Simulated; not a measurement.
# CmPd3 (AuCu3-type structure)

Computed with an electronic-structure code (plane waves, PAW, 420 eV cutoff): HSE06, scalar-relativistic, collinear spin, 6×6×6 k-mesh, Gaussian smearing of 0.05 eV; PAW files: the program's generated set soft_2.

```
Cm Pd
1.0
     4.14655    0.00000    0.00000
     0.00000    4.14655    0.00000
     0.00000    0.00000    4.14655
Cm Pd
1 3
Direct
  0.00000 0.00000 0.00000
  0.00000 0.50000 0.50000
  0.50000 0.50000 0.00000
  0.50000 0.00000 0.50000
```

The start was a prototype's sites filled with these elements; the Crystallography Open Database holds the compound in this structure.

Magnetic state: ferromagnetic, site spin moments Cm 6.85 μB.

The volume is at zero pressure for this level.

Path: Γ–X–M–Γ–R–X | R–M, with Γ = (0.000, 0.000, 0.000), X = (0.000, 0.500, 0.000), M = (0.500, 0.500, 0.000), R = (0.500, 0.500, 0.500) in reciprocal vectors of the calculation's cell.

Bands as a text map, energy in eV from the Fermi level (dashes), each leg drawn with the same width, + spin up, o spin down, # both:
```
  4.86 |oo    +     o#o  +o       
  4.57 |+ooo   ooooo+o ooo   ooooo
  4.29 |++ooooooooo++ oo oooo oooo
  4.00 |o#ooooo# #o#oooooooooo#oo 
  3.71 |oo#o o    #ooooo o#o  o   
  3.43 |ooo#o o+++ oo + oooooo++++
  3.14 |    +#+  o+# #o#+#+ ++    
  2.86 | # +  #o +o+    #+++ #ooo 
  2.57 |    ++++#o o #++ ++++ #++#
  2.29 |         ++               
  2.00 |                 o    +   
  1.71 |               o          
  1.43 |               + +        
  1.14 |  #             +    + o  
  0.86 |          o   o           
  0.57 |          +   + o    o +  
  0.29 |                      +   
  0.00 |------------------o---o-o-
 -0.29 |   o     o       #        
 -0.57 |#####  oo  ### +  + #    o
 -0.86 | #   #o  + #  #### # #+++ 
 -1.14 |##    #+  ####    ##  ##  
 -1.43 |  ####  +# # #   ## #  o +
 -1.71 |###+####+ ####+#   ##  ##+
 -2.00 |  ##++#+###   o   o++   ##
 -2.29 |   #oo+#+#+   #+  #oo  +#+
 -2.57 |  +# #o####   #oo### o##o#
 -2.86 |o#o   ####o#o#o####+ #####
        Γ   X   M   Γ   R   XR   M
```

Task: By these bands, is it a metal or an insulator, and if it has a gap, where are the band edges on this path?

Result: A metal: bands cross the Fermi level.

No spin–orbit coupling, a notable omission for heavy elements. The run wasn't fully tested for a lower electronic state. For a metal under a hybrid functional this mesh is coarse. Site moments are of spin, integrated over atomic spheres. Only parallel moments were tried, so the real magnetic order may be another.

Cost: the HSE06 single point behind this (4 atoms in its input) took 10 min of wall time on 4 threads of Arm Neoverse V2, with a peak memory of 3 GiB. Launch command: `dft run input.yaml --threads 4 --pin off --max-ram 8192MiB --backend cpu --events-out ev --progress --plain --runs-dir out`. The host was shared with other jobs. The program was a development build.
